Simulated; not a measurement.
ZnS in space group R3m (No. 160; Pearson symbol hR12) at seven volumes, DFT-r²SCAN with PAW potentials, shape and atoms relaxed at each. One row is withheld.

```json
[
 {"V (Å³/atom)": "17.809", "P (GPa)": "9.09", "gap on the k-mesh (eV)": "3.17"},
 {"V (Å³/atom)": "18.396", "P (GPa)": "5.56", "gap on the k-mesh (eV)": "3.02"},
 {"V (Å³/atom)": "18.983", "P (GPa)": "?", "gap on the k-mesh (eV)": "?"},
 {"V (Å³/atom)": "19.571", "P (GPa)": "0.00", "gap on the k-mesh (eV)": "2.73"},
 {"V (Å³/atom)": "20.158", "P (GPa)": "-2.18", "gap on the k-mesh (eV)": "2.59"},
 {"V (Å³/atom)": "20.745", "P (GPa)": "-4.03", "gap on the k-mesh (eV)": "2.46"},
 {"V (Å³/atom)": "21.332", "P (GPa)": "-5.61", "gap on the k-mesh (eV)": "2.34"}
]
```

Question: Fit the shown pressures and predict the withheld one.

Answer: P = (3/2)B₀(x^(7/2) − x^(5/2))[1 + (3/4)(B′ − 4)(x − 1)] with x = (V₀/V)^(2/3). Least squares on the six rows gives V₀ = 19.571 Å³/atom, B₀ = 78.5 GPa, B′ = 4.34. At V = 18.983, x = 1.0205 and P = 2.56 GPa. The run itself gave 2.56 GPa.

Question: Do the same for the gap.

Answer: A parabola in y = ln(V/V₀) gives E_g = 2.73 + (-4.6)y + (1)y² eV; at y = -0.0305 that is 2.87 eV. The run gave 2.87 eV.

The workflow started from a Materials Project entry (that database holds measured and hypothetical structures alike); the Crystallography Open Database files this formula in space group No. 160, but the cells were not matched. It is not the phase usual at ambient conditions (space group No. 186, 216). The r²SCAN relaxation kept the symmetry of its start; its stability against distortions is not shown here.

Potentials: the later of the program's two PAW sets.
